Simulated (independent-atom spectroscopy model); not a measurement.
## Li₃Cr₂FeO₆: X-ray fluorescence

Material: Li₃Cr₂FeO₆, density 4.118 g/cm³ (from a DFT-relaxed cell). Calculated with the Sherman equation for a thick sample under monochromatic light: primary fluorescence only, ideal detector. Only a fixed set of main lines is modelled (Kα, Kβ; from Sc Lℓ, Lη, Lα, Lβ1-4,6,15, Lγ1-3; from Gd Mα and Mβ, which are rough), and Siegbahn partners within 80 eV are merged at their weighted mean. Lines under 1 keV or 0.3 % are left out.

Input settings:

```yaml
task: "xrf"
elements: ["Li", "Cr", "Fe", "O"]
counts: [3, 2, 1, 6]
density: 4.118   # g/cm^3
photon_energy: 30.0   # keV
incidence_angle: 30   # deg
take_off_angle: 60   # deg
```

Conditions: 30 keV photons, incidence 30°, take-off 60° from the surface.

```csv
energy (keV),assignment,relative intensity,depth (μm)
5.412,"Cr Kα1,2",100.0,28
5.947,"Cr Kβ1,3",16.3,35
6.400,"Fe Kα1,2",29.6,9.8
7.058,"Fe Kβ1,3",5.1,12
```

The depth is the 1/e sampling depth of each line in this geometry.

No peak is listed for Li, O: its lines are not excited, lie outside the range or fall under the cut.
